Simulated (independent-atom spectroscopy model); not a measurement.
TbReB₄: electron backscattering and penetration

Material: TbReB₄, density 10.315 g/cm³ (from a DFT-relaxed cell). Monte Carlo simulation with 6000 electron tracks, free-atom Dirac elastic cross sections and the Joy-Luo stopping power; no straggling, secondaries or channelling.

Input settings:

```yaml
task: "sem"
elements: ["Tb", "Re", "B"]
counts: [1, 1, 4]
density: 10.315   # g/cm^3
beam_energy: [3, 10, 20]   # keV
tilt: 0   # deg
```

Beam tilt 0° from the normal.

```
beam (keV)  backscatter coefficient  mean exit energy / beam energy  depth holding 99 % of tracks (nm)  median deposition depth (nm)  radius holding 90 % of exits (nm)
         3                     0.39                            0.73                                 58                            17                                 26
        10                     0.41                            0.74                                320                            94                                160
        20                     0.42                            0.75                                940                           280                                490
```

Run: 1.0 s of CPU time on 1 thread of Intel(R) Xeon(R) Processor @ 2.60GHz (shared host), peak memory 0.87 GiB.
